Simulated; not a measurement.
# Sr3Mg: what symmetry allows forces and stress to be

```
CELL_PARAMETERS angstrom
5.65022 0.00000 0.00000
0.00000 5.65022 0.00000
0.00000 0.00000 5.65022
ATOMIC_POSITIONS crystal
Sr 0.50000 0.50000 0.00000
Sr 0.52655 0.00000 0.50000
Sr 0.00000 0.50000 0.50000
Mg 0.00000 0.00000 0.00000
```

Computed with DFT PBEsol, scalar-relativistic, plane waves, PAW.

Plane waves to 420 eV, a k mesh through Γ of 8×8×8 on the computed 4-atom cell and Gaussian smearing (0.10 eV); no spin polarisation.

This distorted cell has space group Pmm2, with 4 operations.

Question: Without a calculation: in which directions can each atom feel a force?

Answer: A force must be left unchanged by every operation that keeps its atom in place, so it lies in the space that those operations leave fixed. Atoms that the group maps onto each other feel forces of one size.
```json
{"atom": "Sr1", "site symmetry": "mm2", "operations at the site": "4", "equivalent to atom": "1", "allowed force (Cartesian)": "along (1.00, 0.00, 0.00)"}
{"atom": "Sr2", "site symmetry": "mm2", "operations at the site": "4", "equivalent to atom": "2", "allowed force (Cartesian)": "along (1.00, 0.00, 0.00)"}
{"atom": "Sr3", "site symmetry": "mm2", "operations at the site": "4", "equivalent to atom": "3", "allowed force (Cartesian)": "along (1.00, 0.00, 0.00)"}
{"atom": "Mg4", "site symmetry": "mm2", "operations at the site": "4", "equivalent to atom": "4", "allowed force (Cartesian)": "along (1.00, 0.00, 0.00)"}
```

That leaves 4 independent force components of 12, tied by 1 condition that the forces sum to zero, so 3 remain. A relaxation in this cell that keeps the symmetry moves the atoms in these directions alone.

Question: And the stress tensor?

Answer: It must be invariant under the point group, which leaves 3 independent components: yz, xz, xy vanish.

Question: Do the computed values obey this?

Answer: Yes. Forces (eV/Å):
```
Sr1 -0.007  0.000  0.000
Sr2 -0.231  0.000  0.000
Sr3  0.209  0.000  0.000
Mg4  0.028  0.000  0.000
```

Stress (GPa, compression positive, xx yy zz yz xz xy): -0.60 -0.57 -0.62 0.00 0.00 0.00. The program imposes the same operations on density, forces and stress, so this confirms the analysis and is no independent test of the calculation.

Time and hardware: the PBEsol single point behind this (4 atoms in its input) took 67 s of wall time on one thread (processor not recorded). Command: `dft run input.yaml --threads 1 --pin off --max-ram 1331MiB --backend cpu --events-out ev --progress --plain --runs-dir out`. The program was a development build.
